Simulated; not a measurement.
# GaN: computed property card

GaN:
```
GaN
1.0
    3.13669     0.00000     0.00000
   -1.56835     2.71646     0.00000
    0.00000     0.00000     7.39584
Ga N
3 3
Cartesian
  0.78417   1.35823   1.23264
  1.56835   0.00000   3.69792
 -0.78417   1.35823   6.16320
  0.78417   1.35823   4.93056
  1.56835   0.00000   0.00000
 -0.78417   1.35823   2.46528
```

Space group P6_422 (No. 181); conventional cell a = 3.1367 Å, b = 3.1367 Å, c = 7.3958 Å, α = 90.00°, β = 90.00°, γ = 120.00°.

Method: plane-wave PAW PBE+D3(BJ). The cell and atoms are relaxed at this level. Other levels are named where they apply.

**Cell and energy**

```yaml
volume_per_atom: 10.50 Å³
density: 6.62 g/cm³
Formation energy from the elements (no fitted shifts): -0.17 eV/atom
```

**Electronic structure**

```yaml
band_gap: 1.38 eV (smallest direct gap 1.40 eV)
valence_band_maximum: at A
conduction_band_minimum: at Γ
electron_effective_mass: 0.13 mₑ (isotropic)
Electron effective mass with spin–orbit coupling: 0.13 mₑ (isotropic)
hole_effective_mass: 0.47, 0.47, 1.1 mₑ (principal values)
Hole effective mass with spin–orbit coupling: 0.47, 0.47, 1.1 mₑ (principal values)
Gap with spin–orbit coupling: 1.38 eV
```

**Mechanics**

```yaml
Bulk modulus (Birch–Murnaghan fit): 190 GPa
Pressure derivative B′: 4.5
```

The start of the workflow was typed in or built on a structure type; neither database checked (COD, Materials Project) lists it. It is not the phase usual at ambient conditions (space group No. 186, 216). Symmetry was held in the PBE+D3(BJ) relaxation; its stability against distortions is not shown here. The volume moved by -22 % from the start of the relaxation. The references are the lowest solids computed at this level, not always the standard phases (solids in place of the gases). Scalar-relativistic: spin–orbit coupling is off unless named, which matters more the heavier the elements.

Potentials: the later of the program's two PAW sets.
